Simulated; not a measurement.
PbS (rock salt)

```yaml
crystal:
  lattice:
    - [0.00000, 6.00918, 6.00918]
    - [3.00459, 0.00000, 3.00459]
    - [3.00459, 3.00459, 0.00000]
  atoms:
    - { symbol: Pb, position: [0.00000, 0.00000, 0.00000] }
    - { symbol: Pb, position: [0.50000, 0.00000, 0.00000] }
    - { symbol: S, position: [0.25000, 0.50000, 0.50000] }
    - { symbol: S, position: [0.75000, 0.50000, 0.50000] }
```

A phonon eigenvector at L = (0.5, 0.0, 0.0) is frozen into this cell: atom i moves by Q times the vector below, so Q is the largest atomic displacement, in Å. The cell is held. (q is in reciprocal vectors of the primitive cell; the cell shown is doubled to hold the pattern.)

| atom | x | y | z |
|---|---|---|---|
| Pb1 | 0.577 | -0.577 | -0.577 |
| Pb2 | -0.577 | 0.577 | 0.577 |

Atoms not listed stay in place.

Level of theory: PBE (plane waves to 420 eV, PAW, scalar-relativistic). k mesh 5×10×10 (Γ-centred), Fermi-Dirac smearing 0.05 eV. Energies are smeared free energies. PbS was relaxed with its symmetry unable to fall. Spin-orbit coupling is left out, though Pb is heavy. The relaxation of PbS began in P3_121 and ended in this group. ΔE is measured from the undisplaced structure.

```
Q (Å)   ΔE (eV/cell)
------  ------------
-0.180        0.2591
-0.120        0.1156
-0.060        0.0290
0.000         0.0000
0.060         0.0290
0.120         0.1156
0.180         0.2591
```

Which DFPT wavenumber at L = (0.5, 0.0, 0.0) belongs to this mode?
A. 48 cm⁻¹
B. 226 cm⁻¹
C. 103 cm⁻¹
D. 183 cm⁻¹

C, 103 cm⁻¹. The curvature of the scan gives 103 cm⁻¹

(For displaced atoms, the force is minus the slope of the energy, and its curvature is a force constant, which sets phonon frequencies.)
